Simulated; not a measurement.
SnS:
```xyz
2
Lattice="0.0000 2.9223 2.9223 2.9223 0.0000 2.9223 2.9223 2.9223 0.0000" Properties=species:S:1:pos:R:3 pbc="T T T"
S      0.0000     0.0000     0.0000
Sn     2.9223     2.9223     2.9223
```

Relaxed with PBE.

### Question
Which orbitals make up the states near the Fermi level in PBE (plane waves, PAW)?

### Answer
Within 0.5 eV of the Fermi level: Sn 5p 45 %, S 3p 27 %, Sn 5s 15 %, S 3s 10 %. Projections are on Löwdin-orthogonalised atomic valence shells; empty p or d shells of many metals are not among them.

### Question
Tabulate the density of states.

### Answer
States/eV per cell of 2 atoms, in 0.25 eV bins, energy from the Fermi level.

| E (eV) | total | S 3p | Sn 5p | Sn 5s |
|---|---|---|---|---|
| -7.85 | 1.04 | 0.34 | 0.03 | 0.64 |
| -7.60 | 1.68 | 0.52 | 0.05 | 1.05 |
| -7.35 | 1.50 | 0.43 | 0.05 | 0.94 |
| -7.10 | 1.24 | 0.33 | 0.05 | 0.78 |
| -6.85 | 0.88 | 0.22 | 0.04 | 0.53 |
| -6.60 | 0.45 | 0.10 | 0.02 | 0.28 |
| -6.35 | 0.25 | 0.05 | 0.01 | 0.15 |
| -6.10 | 0.13 | 0.03 | 0.00 | 0.07 |
| -5.85 | 0.12 | 0.03 | 0.02 | 0.05 |
| -5.60 | 0.32 | 0.15 | 0.11 | 0.05 |
| -5.35 | 0.48 | 0.25 | 0.18 | 0.04 |
| -5.10 | 0.64 | 0.36 | 0.24 | 0.03 |
| -4.85 | 0.80 | 0.47 | 0.29 | 0.03 |
| -4.60 | 0.97 | 0.59 | 0.33 | 0.04 |
| -4.35 | 1.18 | 0.75 | 0.37 | 0.04 |
| -4.10 | 1.58 | 1.05 | 0.46 | 0.04 |
| -3.85 | 1.78 | 1.23 | 0.47 | 0.05 |
| -3.60 | 1.78 | 1.28 | 0.42 | 0.05 |
| -3.35 | 1.81 | 1.35 | 0.37 | 0.06 |
| -3.10 | 1.88 | 1.46 | 0.32 | 0.06 |
| -2.85 | 1.98 | 1.61 | 0.27 | 0.07 |
| -2.60 | 1.99 | 1.69 | 0.18 | 0.08 |
| -2.35 | 0.60 | 0.38 | 0.10 | 0.10 |
| -2.10 | 0.55 | 0.29 | 0.12 | 0.13 |
| -1.85 | 0.69 | 0.38 | 0.13 | 0.16 |
| -1.60 | 0.91 | 0.52 | 0.15 | 0.21 |
| -1.35 | 1.46 | 0.89 | 0.18 | 0.35 |
| -1.10 | 1.09 | 0.60 | 0.17 | 0.28 |
| -0.85 | 0.76 | 0.39 | 0.13 | 0.20 |
| -0.60 | 0.57 | 0.30 | 0.10 | 0.15 |
| -0.35 | 0.17 | 0.07 | 0.05 | 0.04 |
| -0.10 | 0.04 | 0.01 | 0.02 | 0.01 |
| 0.15 | 0.07 | 0.01 | 0.04 | 0.01 |
| 0.40 | 0.25 | 0.03 | 0.15 | 0.01 |
| 0.65 | 0.49 | 0.05 | 0.33 | 0.02 |
| 0.90 | 0.83 | 0.09 | 0.58 | 0.02 |
| 1.15 | 1.05 | 0.11 | 0.76 | 0.02 |
| 1.40 | 1.34 | 0.12 | 1.03 | 0.03 |
| 1.65 | 1.44 | 0.15 | 1.13 | 0.02 |
| 1.90 | 1.39 | 0.18 | 1.06 | 0.03 |
| 2.15 | 1.28 | 0.20 | 0.95 | 0.03 |
| 2.40 | 1.27 | 0.23 | 0.90 | 0.03 |
| 2.65 | 1.28 | 0.26 | 0.88 | 0.03 |
| 2.90 | 1.44 | 0.30 | 0.90 | 0.03 |
| 3.15 | 1.95 | 0.38 | 1.01 | 0.03 |
| 3.40 | 1.94 | 0.43 | 1.09 | 0.02 |
| 3.65 | 3.05 | 0.71 | 1.61 | 0.02 |
| 3.90 | 1.85 | 0.50 | 1.05 | 0.01 |
| 4.15 | 1.33 | 0.40 | 0.77 | 0.01 |
| 4.40 | 0.87 | 0.29 | 0.49 | 0.00 |
| 4.65 | 0.73 | 0.22 | 0.39 | 0.00 |

Space group Fm-3m (rock salt). The workflow started from an entry of the Crystallography Open Database (COD), which files this formula under 3 space groups. It is not the phase usual at ambient conditions (space group No. 62). The cell keeps a stress of up to 0.2 GPa. The PBE relaxation kept the symmetry of its start; its stability against distortions is not shown here. Scalar-relativistic: spin–orbit coupling is off unless named, which matters more the heavier the elements.

Potentials: the later of the program's two PAW sets.
